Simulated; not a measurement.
Q: ZnS (4H polytype, P6_3mc) is relaxed with the unnamed program at the HSE06 level (PAW). What lattice parameters of the conventional cell result?

A: a = 3.835 Å, c = 12.542 Å.

Q: Give the free coordinates with the occupied sites.

A: In one choice of origin and axes:

```tsv
atom	site	symmetry	x	y	z
Zn	2a	3m.	0.0000	0.0000	0.0000
Zn	2b	3m.	0.3333	0.6667	0.2500
S	2a	3m.	0.0000	0.0000	0.1873
S	2b	3m.	0.3333	0.6667	0.4377
```

Q: Is it a metal or does it have a gap at this level?

A: A gap of 3.32 eV, direct.

The HSE06 relaxation kept the symmetry of its start. The hybrid was solved on a coarse mesh, the path and, where they were found, the r²SCAN edge points; its band edges are the extreme levels among these.

Potentials: the later of the program's two PAW sets.
